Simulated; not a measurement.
Al$_{3}$GaN$_{4}$:
```xyz
8
Lattice="3.1300 0.0000 0.0000 -1.5650 2.7107 0.0000 0.0000 0.0000 10.0819" Properties=species:S:1:pos:R:3 pbc="T T T"
Ga     0.0000     1.8071     0.0570
N      0.0000     1.8071     2.0217
Al     1.5650     0.9036     2.6000
N      1.5650     0.9036     4.5009
Al     0.0000     1.8071     5.0889
N      0.0000     1.8071     6.9888
Al     1.5650     0.9036     7.5742
N      1.5650     0.9036     9.4751
```

Relaxed with PBEsol. Independent-particle spectrum: no excitons, no local fields, no scissors shift; 0.1 eV broadening; ε₁ of the summed bands alone.

### Question
Tabulate the dielectric function from PBEsol (plane waves, PAW).

### Answer


```
E (eV)  ε₁ xx  ε₂ xx  ε₁ zz  ε₂ zz
------  -----  -----  -----  -----
0.0      4.86   0.00   5.09   0.00
0.5      4.88   0.00   5.11   0.00
1.0      4.93   0.00   5.16   0.00
1.5      5.02   0.00   5.26   0.00
2.0      5.16   0.00   5.42   0.00
2.5      5.37   0.00   5.65   0.00
3.0      5.72   0.00   6.02   0.00
3.5      6.27   0.47   6.81   0.29
4.0      6.42   0.96   6.94   0.87
4.5      6.37   1.03   7.28   1.14
5.0      6.97   1.00   8.03   1.43
5.5      8.36   1.93  10.24   1.88
6.0      8.44   3.93   8.68   8.17
6.5      8.08   5.09   6.20   9.04
7.0      8.02   7.46   3.87   8.19
7.5      4.64   8.52   0.61   9.06
8.0      2.37   8.59   0.47   5.03
8.5      0.98   6.64   1.92   4.28
9.0     -0.09   5.51   1.42   4.55
9.5      1.35   4.72   2.30   5.06
10.0     1.56   4.86   2.02   6.39
10.5     1.24   5.80   0.14   5.04
11.0    -0.29   5.25   0.97   5.58
11.5     0.92   5.61   1.36   6.64
12.0    -0.83   5.90  -2.17   5.30
```

### Question
From ε at 4.2 eV (xx: 6.29 + 1.07i), find n, k, the normal reflectivity and the absorption coefficient.

### Answer
n = 2.52, k = 0.213, R = 19 %, α = 2kE/ħc = 91000 cm⁻¹.

With all bands, ε∞ without local fields is 4.98 (xx = yy), 5.20 (zz). DFPT, with local fields, gives 4.79 (xx = yy), 4.99 (zz).

Space group P3m1. The start of the workflow was typed in or built on a structure type; neither database checked (COD, Materials Project) lists it. Whether it is the stable phase at ambient conditions was not checked. The cell was relaxed with PBEsol under the symmetry of its start; whether a distortion lowers the energy is not shown. Spin–orbit coupling is left out wherever it is not named.

Potentials: the earlier of the program's two PAW sets. The files were generated under PBE; for other functionals the program regenerates the frozen cores, and for LDA and PBEsol the local potential too.
